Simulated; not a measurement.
One crystal and one scan (energy against volume) at two levels, PBE (plane waves to 420 eV, PAW, scalar-relativistic) and PBEsol (plane waves to 420 eV, PAW, scalar-relativistic), each from its own relaxed cell and on its own mesh. The cell shown is that of PBE.

Si (space group Ia-3)

```yaml
crystal:
  lattice:
    - [-3.32932, 3.32932, 3.32932]
    - [3.32932, -3.32932, 3.32932]
    - [3.32932, 3.32932, -3.32932]
  atoms:
    - { symbol: Si, position: [0.20295, 0.20295, 0.20295] }
    - { symbol: Si, position: [0.50000, 0.00000, 0.29705] }
    - { symbol: Si, position: [0.29705, 0.50000, 0.00000] }
    - { symbol: Si, position: [0.00000, 0.29705, 0.50000] }
    - { symbol: Si, position: [0.79705, 0.79705, 0.79705] }
    - { symbol: Si, position: [0.50000, 0.00000, 0.70295] }
    - { symbol: Si, position: [0.70295, 0.50000, 0.00000] }
    - { symbol: Si, position: [0.00000, 0.70295, 0.50000] }
```

Equation-of-state scan: isotropic scaling of the cell above, V₀ being its volume. The atoms relax within the cell's symmetry.

Energies are smeared free energies. Si was relaxed with its symmetry unable to fall. This is one of several known forms of Si; the measured ambient cells at hand have space group No. 227. Percentages come from the unrounded values. Both scans cover V/V₀ from 0.900 to 1.100.

| quantity | PBE | PBEsol | PBE − PBEsol |
|---|---|---|---|
| Lattice constant a (Å) | 6.659 | 6.602 | +0.057 (+0.9 %) |
| Pressure at the smallest volume (GPa) | 11.1 | 11.9 | -0.8 (-7 %) |
| Energy cost of the largest compression (meV/atom) | 58 | 61 | -3 (-4 %) |
| Energy cost of the largest expansion (meV/atom) | 41 | 43 | -2 (-5 %) |
| Bulk modulus B₀ (third-order Birch-Murnaghan fit) (GPa) | 84.0 | 90.4 | -6.4 (-7.1 %) |
| Pressure derivative B₀′ (fit) | 4.3 | 4.2 | +0.1 (+2 %) |
| Pressure for 5 % compression (fit) (GPa) | 4.8 | 5.2 | -0.4 (-7 %) |

PBE gives the higher value for: lattice constant a. PBE gives the lower value for: pressure at the smallest volume; energy cost of the largest compression; bulk modulus B₀; pressure for 5 % compression.

ΔE (meV/atom), each from the relaxed starting cell of its own level:

```tsv
V/V₀	PBE	PBEsol
0.900	58	61
0.925	31	33
0.950	13	14
0.975	3	3
1.000	0	0
1.025	3	3
1.050	11	12
1.075	24	25
1.100	41	43
```

(A scan under strain: stresses follow from slopes of the energy per volume, elastic moduli from its curvatures.)
